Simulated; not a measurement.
```cif
data_ClCu
_chemical_formula_sum 'Cu1 Cl1'
_space_group_name_H-M_alt 'Pm-3m'
_space_group_IT_number 221
_space_group_name_Hall '-P 4 2 3'
_cell_length_a 3.11604
_cell_length_b 3.11604
_cell_length_c 3.11604
_cell_angle_alpha 90.000
_cell_angle_beta 90.000
_cell_angle_gamma 90.000
loop_
_atom_site_label
_atom_site_type_symbol
_atom_site_symmetry_multiplicity
_atom_site_Wyckoff_symbol
_atom_site_fract_x
_atom_site_fract_y
_atom_site_fract_z
_atom_site_occupancy
Cu1 Cu 1 a 0.00000 0.00000 0.00000 1
Cl1 Cl 1 b 0.50000 0.50000 0.50000 1
```

Problem. Do the factor-group analysis of the Γ-point phonons.

Solution. Point group m-3m, 2 atoms in the primitive cell, 6 modes. Γ = 2T1u. Acoustic: T1u. IR active: T1u. Raman active: none. Silent: none. (Labels as in phonopy's character tables, standard setting.)

Cell and atoms are relaxed ones (PBEsol, not spin-polarised, no dispersion term). This is a model phase: the elements were set into a structure type, and it need not exist. Worked out with spglib and pymatgen to 0.01 Å.
